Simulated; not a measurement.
Given:

Cs$_{2}$MnF$_{6}$:
```xyz
9
Lattice="0.0000 4.4716 4.4716 4.4716 0.0000 4.4716 4.4716 4.4716 0.0000" Properties=species:S:1:pos:R:3 pbc="T T T"
Cs     2.2358     2.2358     2.2358
Cs     6.7074     6.7074     6.7074
Mn     0.0000     0.0000     0.0000
F      4.4716     7.1303     4.4716
F      4.4716     1.8129     4.4716
F      1.8129     4.4716     4.4716
F      7.1303     4.4716     4.4716
F      4.4716     4.4716     7.1303
F      4.4716     4.4716     1.8129
```
The run is spin-polarised.

This is the r²SCAN-relaxed structure.

Q: All from r²SCAN in a plane-wave PAW code, unless another level is named. Estimate the Bader charges.

A: Cs +0.94, Mn +2.22, F -0.69 e.

Space group Fm-3m. The first step of the workflow began from a Materials Project structure, measured or hypothetical; the Crystallography Open Database copy checked does not list it. Its standing as an ambient phase is unchecked. The r²SCAN relaxation kept the symmetry of its start; its stability against distortions is not shown here. The final state is ferromagnetic, chosen from 3 collinear starts compared on coarse meshes (ties went to the first, and starts can fall back to one state), not a proven ground state. Other orbital occupations within this spin state were not tried. No Hubbard U is applied. Scalar-relativistic: spin–orbit coupling is off unless named, which matters more the heavier the elements.

Potentials: the later of the program's two PAW sets.
